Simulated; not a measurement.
KF:
```
CELL_PARAMETERS angstrom
      0.00000     2.65328     2.65328
      2.65328     0.00000     2.65328
      2.65328     2.65328     0.00000
ATOMIC_POSITIONS crystal
  K  0.00000 0.00000 0.00000
  F  0.50000 0.50000 0.50000
```

This is the PBEsol-relaxed structure.

All from PBEsol (plane waves, PAW), unless another level is named. Estimate the Born charges (a third of the trace).

K +1.14, F -1.14 e.

Give the electronic dielectric constant ε∞ (DFPT).

2.02.

Space group Fm-3m (rock salt). Symmetry was held in the PBEsol relaxation.

Potentials: the later of the program's two PAW sets.
